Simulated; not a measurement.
Data:

CaO:
```cif
data_CaO
_chemical_formula_sum 'Ca1 O1'
_space_group_name_H-M_alt 'P 1'
_space_group_IT_number 1
_cell_length_a 3.37059
_cell_length_b 3.37059
_cell_length_c 3.37059
_cell_angle_alpha 60.000
_cell_angle_beta 60.000
_cell_angle_gamma 60.000
loop_
_space_group_symop_operation_xyz
  'x, y, z'
loop_
_atom_site_label
_atom_site_type_symbol
_atom_site_fract_x
_atom_site_fract_y
_atom_site_fract_z
_atom_site_occupancy
Ca1 Ca 0.00000 0.00000 0.00000 1
O1 O 0.50000 0.50000 0.50000 1
```

This is the PBEsol-relaxed structure.

Problem. All from PBEsol (plane waves, PAW), unless another level is named. Predict the Poisson's ratio.

Solution. 0.22.

Problem. What about the elastic constants (relaxed ions, GPa)?

Solution. C11 = 228, C12 = 59.2, C44 = 77.5.

Space group Fm-3m (rock salt). Symmetry was held in the PBEsol relaxation. The volume moved by -56 % from the start of the relaxation.

Potentials: the earlier of the program's two PAW sets. The files were generated under PBE; for other functionals the program regenerates the frozen cores, and for LDA and PBEsol the local potential too.
